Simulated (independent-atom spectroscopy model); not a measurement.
# Angle-resolved photoemission from 13 nm Hf on Si

Simulated: angle-resolved photoelectron peak ratio of a uniform film on a substrate, with effective attenuation lengths from TPP-2M inelastic mean free paths (nominal band gaps) corrected for elastic scattering by the single-scattering albedo, Dirac-Hartree-Slater cross sections, magic-angle geometry in the dipole approximation. Angles are from the surface normal. Film Hf (12.84 g/cm³) on Si (2.33 g/cm³), photon energy 5414.7 eV, peaks Hf 3d5/2 (film) and Si 1s (substrate).

Attenuation lengths: 4.68 nm for the film peak in the film, 4.48 nm for the substrate peak in the film and 6.42 nm in the substrate.

The ratio is R = R∞·[1 − exp(−d/(L_f cos θ))]/exp(−d/(L_s cos θ)), with L_f and L_s the first two lengths and R∞ = 2.036 the ratio of the bulk signals, which holds the third.

```
emission angle (°)  film/substrate ratio
                 0                  34.7
                10                  36.4
                20                  42.3
                30                  55.7
                40                  87.4
                45                   121
                50                   183
```
